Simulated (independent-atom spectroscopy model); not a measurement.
Line intensities are computed for a thin foil, without absorption or detector efficiency. Only a fixed set of main lines is modelled (Kα, Kβ; from Sc Lℓ, Lη, Lα, Lβ1-4,6,15, Lγ1-3; from Gd Mα and Mβ, which are rough), and Siegbahn partners within 80 eV are merged at their weighted mean. Lines under 0.5 % are left out. Conditions: 200 keV beam, spectrum up to 10 keV.

Question: Every element of the compound shows at least one peak. Which elements are present, and in what ratio?

| energy (keV) | relative intensity |
| --- | --- |
| 1.041 | 34.9 |
| 1.204 | 4.5 |
| 1.245 | 1.7 |
| 1.379 | 100.0 |
| 1.419 | 42.8 |
| 1.490 | 5.9 |
| 4.993 | 1.9 |
| 5.589 | 0.54 |
| 5.633 | 47.1 |
| 6.196 | 3.1 |
| 6.206 | 20.9 |
| 6.317 | 4.6 |
| 6.587 | 7.8 |
| 7.183 | 3.6 |
| 7.482 | 1.8 |

In this model the signal per atom, relative to the largest, is 0.699 for the peak at 1.041, 1.00 for the peak at 1.379, 0.941 for the peak at 5.633.

Answer: NaSmSe₂. Assignments: 1.041 Na Kα1,2, 1.204 Se Lℓ, 1.245 Se Lη, 1.379 Se Lα1,2, 1.419 Se Lβ1, 1.490 Se Lβ3,4, 4.993 Sm Lℓ, 5.589 Sm Lη, 5.633 Sm Lα1,2, 6.196 Sm Lβ4, 6.206 Sm Lβ1, 6.317 Sm Lβ3, 6.587 Sm Lβ2,15, 7.183 Sm Lγ1, 7.482 Sm Lγ2,3. Intensity over signal per atom gives Na 34.9/0.699 ≈ 50, Se 100.0/1.00 ≈ 100, Sm 47.1/0.941 ≈ 50, in the ratio 1 : 2 : 1.
